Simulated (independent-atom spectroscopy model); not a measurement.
Simulated: angle-resolved photoelectron peak ratio of a uniform film on a substrate, with effective attenuation lengths from TPP-2M inelastic mean free paths (nominal band gaps) corrected for elastic scattering by the single-scattering albedo, Dirac-Hartree-Slater cross sections, magic-angle geometry in the dipole approximation. Angles are from the surface normal. Film Ta (15.34 g/cm³) on SiC (3.21 g/cm³), photon energy 1486.7 eV, peaks Ta 4d5/2 (film) and C 1s (substrate).

Attenuation lengths: 1.55 nm for the film peak in the film, 1.49 nm for the substrate peak in the film and 2.32 nm in the substrate.

Task: The model is R = R∞·[1 − exp(−d/(L_f cos θ))]/exp(−d/(L_s cos θ)), with L_f and L_s the lengths of the film and substrate peaks in the film, and R∞ = 6.583 the ratio of the two bulk signals. How thick is the film?

```
emission angle (°)  film/substrate ratio
                 0                  3.56
                10                  3.62
                20                  3.84
                30                  4.26
                40                  5.01
                45                  5.57
                50                  6.35
                55                  7.47
```

Result: d = 0.66 nm. At normal emission 1 − exp(−d/L_f) = 0.347 and exp(−d/L_s) = 0.643, which gives R ≈ 3.56.
